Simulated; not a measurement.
The relaxed structure here is a generated cell of InAs: the first start was made by placing the elements on the sites of a structure type, and the end was not matched to a known phase here, so it may be hypothetical. Known forms of InAs include space group No. 216.

One stationary structure of InAs. These are PBEsol (plane waves to 420 eV, PAW, scalar-relativistic) values and carry that method's errors.

```cif
data_As2In2
_chemical_formula_sum 'In2 As2'
_space_group_name_H-M_alt 'P 1'
_space_group_IT_number 1
_cell_length_a 3.94791
_cell_length_b 3.94791
_cell_length_c 6.78648
_cell_angle_alpha 90.000
_cell_angle_beta 90.000
_cell_angle_gamma 120.000
loop_
_space_group_symop_operation_xyz
  'x, y, z'
loop_
_atom_site_label
_atom_site_type_symbol
_atom_site_fract_x
_atom_site_fract_y
_atom_site_fract_z
_atom_site_occupancy
In1 In 0.00000 0.00000 0.00000 1
In2 In 0.00000 0.00000 0.50000 1
As1 As 0.33333 0.66667 0.25000 1
As2 As 0.66667 0.33333 0.75000 1
```

### Question
Determine the symmetry and give the standard cell with its independent sites.

### Answer
Space group P6₃/mmc (No. 194); a = b = 3.948 Å, c = 6.786 Å, α = β = 90.00°, γ = 120.00°

```json
[
 {"atom": "In", "site": "2a", "symmetry": "-3m.", "x": "0.0000", "y": "0.0000", "z": "0.0000"},
 {"atom": "As", "site": "2c", "symmetry": "-6m2", "x": "0.3333", "y": "0.6667", "z": "0.2500"}
]
```

This is the NiAs type.

### Question
Give the shortest distances between elements (the closest pairs, up to four, under 3.6 Å).

### Answer
As–In 2.84 Å; In–In 3.39 Å.

Volume per atom: 22.90 Å³
Band gap: zero (metallic)
Density of states at the Fermi level: about 0.34 states/eV/atom (0.05 eV Fermi–Dirac broadening, 14×14×7 k-mesh)

No spin polarisation in the result.

The run could not lose the symmetry of its start: the end is stationary, and may be a saddle point rather than a minimum.

All atoms sit on sites fixed by symmetry, so only the cell could relax.
